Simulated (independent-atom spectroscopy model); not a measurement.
**DyMnO₃: electron backscattering and penetration**

Material: DyMnO₃, density 7.097 g/cm³ (from a DFT-relaxed cell). Monte Carlo simulation with 6000 electron tracks, free-atom Dirac elastic cross sections and the Joy-Luo stopping power; no straggling, secondaries or channelling.

Beam tilt 45° from the normal.

```
beam (keV)  backscatter coefficient  mean exit energy / beam energy  depth holding 99 % of tracks (nm)  median deposition depth (nm)  radius holding 90 % of exits (nm)
         2                     0.40                            0.70                                 38                           9.3                                 21
        25                     0.46                            0.78                               1800                           510                               1000
        50                     0.48                            0.77                               5700                          1600                               3300
```

Run: 2.1 s of CPU time on 1 thread of Intel(R) Xeon(R) Processor @ 2.60GHz (shared host), peak memory 0.87 GiB.
